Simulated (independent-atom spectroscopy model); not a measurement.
Simulated: angle-resolved photoelectron peak ratio of a uniform film on a substrate, with effective attenuation lengths from TPP-2M inelastic mean free paths (nominal band gaps) corrected for elastic scattering by the single-scattering albedo, Dirac-Hartree-Slater cross sections, magic-angle geometry in the dipole approximation. Angles are from the surface normal. Film Ru (11.83 g/cm³) on Si (2.33 g/cm³), photon energy 9251.7 eV, peaks Ru 2p3/2 (film) and Si 1s (substrate).

Attenuation lengths: 5.63 nm for the film peak in the film, 6.42 nm for the substrate peak in the film and 12.1 nm in the substrate.

Question: The model is R = R∞·[1 − exp(−d/(L_f cos θ))]/exp(−d/(L_s cos θ)), with L_f and L_s the lengths of the film and substrate peaks in the film, and R∞ = 2.458 the ratio of the two bulk signals. How thick is the film?

```csv
emission angle (°),film/substrate ratio
0,23.7
10,24.6
20,27.8
30,34.9
40,50.4
45,65.5
50,91.8
55,143
```

Answer: d = 15 nm. At normal emission 1 − exp(−d/L_f) = 0.930 and exp(−d/L_s) = 0.0966, which gives R ≈ 23.7.
